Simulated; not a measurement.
Total density of states per atom from the unnamed program at the LDA level (PAW), in 0.25 eV bins, energy from the Fermi level:

```json
[
 {"E (eV)": "-7.85", "states/eV/atom": "0.16"},
 {"E (eV)": "-7.60", "states/eV/atom": "0.23"},
 {"E (eV)": "-7.35", "states/eV/atom": "0.35"},
 {"E (eV)": "-7.10", "states/eV/atom": "0.47"},
 {"E (eV)": "-6.85", "states/eV/atom": "0.80"},
 {"E (eV)": "-6.60", "states/eV/atom": "0.88"},
 {"E (eV)": "-6.35", "states/eV/atom": "0.38"},
 {"E (eV)": "-6.10", "states/eV/atom": "0.35"},
 {"E (eV)": "-5.85", "states/eV/atom": "0.60"},
 {"E (eV)": "-5.60", "states/eV/atom": "0.69"},
 {"E (eV)": "-5.35", "states/eV/atom": "0.66"},
 {"E (eV)": "-5.10", "states/eV/atom": "0.68"},
 {"E (eV)": "-4.85", "states/eV/atom": "0.88"},
 {"E (eV)": "-4.60", "states/eV/atom": "0.77"},
 {"E (eV)": "-4.35", "states/eV/atom": "0.96"},
 {"E (eV)": "-4.10", "states/eV/atom": "0.73"},
 {"E (eV)": "-3.85", "states/eV/atom": "0.71"},
 {"E (eV)": "-3.60", "states/eV/atom": "0.49"},
 {"E (eV)": "-3.35", "states/eV/atom": "0.36"},
 {"E (eV)": "-3.10", "states/eV/atom": "0.26"},
 {"E (eV)": "-2.85", "states/eV/atom": "0.20"},
 {"E (eV)": "-2.60", "states/eV/atom": "0.13"},
 {"E (eV)": "-2.35", "states/eV/atom": "0.12"},
 {"E (eV)": "-2.10", "states/eV/atom": "0.23"},
 {"E (eV)": "-1.85", "states/eV/atom": "0.26"},
 {"E (eV)": "-1.60", "states/eV/atom": "0.30"},
 {"E (eV)": "-1.35", "states/eV/atom": "0.36"},
 {"E (eV)": "-1.10", "states/eV/atom": "0.56"},
 {"E (eV)": "-0.85", "states/eV/atom": "0.66"},
 {"E (eV)": "-0.60", "states/eV/atom": "0.62"},
 {"E (eV)": "-0.35", "states/eV/atom": "0.57"},
 {"E (eV)": "-0.10", "states/eV/atom": "0.51"},
 {"E (eV)": "0.15", "states/eV/atom": "0.32"},
 {"E (eV)": "0.40", "states/eV/atom": "0.34"},
 {"E (eV)": "0.65", "states/eV/atom": "0.54"},
 {"E (eV)": "0.90", "states/eV/atom": "0.59"},
 {"E (eV)": "1.15", "states/eV/atom": "0.66"},
 {"E (eV)": "1.40", "states/eV/atom": "0.77"},
 {"E (eV)": "1.65", "states/eV/atom": "0.80"},
 {"E (eV)": "1.90", "states/eV/atom": "0.96"},
 {"E (eV)": "2.15", "states/eV/atom": "0.92"},
 {"E (eV)": "2.40", "states/eV/atom": "1.26"},
 {"E (eV)": "2.65", "states/eV/atom": "1.64"},
 {"E (eV)": "2.90", "states/eV/atom": "0.73"},
 {"E (eV)": "3.15", "states/eV/atom": "0.42"}
]
```

Q: Pick the material that matches.
A. VN, NiAs type
B. TlBr, Cmcm (Tl on 4c, Br on 4c)
C. Sn4Te3Se, R3m (Pearson symbol hR8)
D. SnTe, nearly rock salt

A: A, VN, NiAs type. Within 0.5 eV of the Fermi level: V 3d 91 %, N 2p 7 %. Projections are on Löwdin-orthogonalised atomic valence shells; empty p or d shells of many metals are not among them.

Space group P6_3/mmc (NiAs type). The workflow started from a Materials Project entry (that database holds measured and hypothetical structures alike); the Crystallography Open Database copy checked does not list it. It is not the phase usual at ambient conditions (space group No. 225). The cell was relaxed with LDA under the symmetry of its start; of distortions, only those at the zone centre were tested. No spin polarisation was allowed.

Potentials: the later of the program's two PAW sets.
